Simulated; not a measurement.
SiS2:
```
CELL_PARAMETERS angstrom
     -2.70675     4.77539     2.76340
      2.70675    -4.77539     2.76340
      2.70675     4.77539    -2.76340
ATOMIC_POSITIONS crystal
  S  0.11940 0.21679 0.33620
  S  0.88060 0.78321 0.66380
  S  0.61940 0.28321 0.90261
  S  0.38060 0.71679 0.09739
  Si 0.75000 0.75000 0.00000
  Si 0.25000 0.25000 0.00000
```

Relaxed with PBE+D3(BJ). Special points in fractions of this cell's reciprocal vectors: Γ (0.000, 0.000, 0.000); X (0.500, -0.500, 0.500); F0 (0.330, -0.330, 0.670); Σ0 (-0.330, 0.330, 0.330); Λ0 (0.334, 0.334, -0.334); G0 (0.666, -0.334, 0.334); R (0.000, 0.500, 0.000); W (0.250, 0.250, 0.250); S (0.500, 0.000, 0.000); T (0.000, 0.000, 0.500).

Question: List the band energies nearest the valence-band maximum at these points for PBE+D3(BJ) (plane waves, PAW).

Answer: In eV from the valence-band maximum; about four levels below and three above (degenerate sets whole), none deeper than 8.9 eV; points with the same levels are listed once.

```json
[
 {"k": "Γ", "below": "-1.63 -0.75 -0.70 -0.67", "above": "3.34 3.76 3.93"},
 {"k": "X", "below": "-2.11 -1.97 -1.42 -0.36", "above": "2.62 3.72 4.02"},
 {"k": "F0", "below": "-1.98 -1.86 -0.86 -0.06", "above": "3.34 3.91 4.82"},
 {"k": "Λ0", "below": "-1.64 -0.99 -0.98 -0.92", "above": "2.81 3.64 4.24"},
 {"k": "R", "below": "-1.05 -1.05 -0.57 -0.57", "above": "3.22 3.22 4.57 4.57"},
 {"k": "W", "below": "-0.96 -0.96 -0.77 -0.77", "above": "3.34 3.34 4.43 4.43"},
 {"k": "S", "below": "-1.31 -1.31 -0.75 -0.75", "above": "3.37 3.37 4.96 4.96"},
 {"k": "T", "below": "-1.96 -1.26 -1.07 -0.06", "above": "3.91 4.59 4.86"}
]
```

Space group Ibam. The cell was relaxed with PBE+D3(BJ) under the symmetry of its start.

Potentials: the later of the program's two PAW sets.
